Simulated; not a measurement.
A starting guess for Mg3SnO:

```xyz
5
Lattice="4.2600 0.0000 0.0000 0.0000 4.2600 0.0000 0.0000 0.0000 4.2600" Properties=species:S:1:pos:R:3 pbc="T T T"
Sn     0.0000     0.0000     0.0000
O      2.1300     2.1300     2.1300
Mg     2.1300     2.1300     0.0000
Mg     2.1300     0.0000     2.1300
Mg     0.0000     2.1300     2.1300
```

### Question
What pressure does DFT-r²SCAN with PAW potentials find here?

### Answer
5.2 GPa.

### Question
Cell and atoms are relaxed under the start's symmetry. What changes?

### Answer
The volume grows by 6.1 % and the energy changes by -14 meV/atom; space group Pm-3m. Structure at the end of this first relaxation, on a coarse k-mesh:
```xyz
5
Lattice="4.3455 0.0000 0.0000 0.0000 4.3455 0.0000 0.0000 0.0000 4.3455" Properties=species:S:1:pos:R:3 pbc="T T T"
Sn     0.0000     0.0000     0.0000
O      2.1728     2.1728     2.1728
Mg     2.1728     2.1728     0.0000
Mg     2.1728     0.0000     2.1728
Mg     0.0000     2.1728     2.1728
```

The start of the workflow was typed in or built on a structure type; neither database checked (COD, Materials Project) lists it. Whether it is the stable phase at ambient conditions was not checked. Symmetry was held in the r²SCAN relaxation; whether a distortion lowers the energy is not shown. Spin–orbit coupling is left out wherever it is not named.

Potentials: the later of the program's two PAW sets.
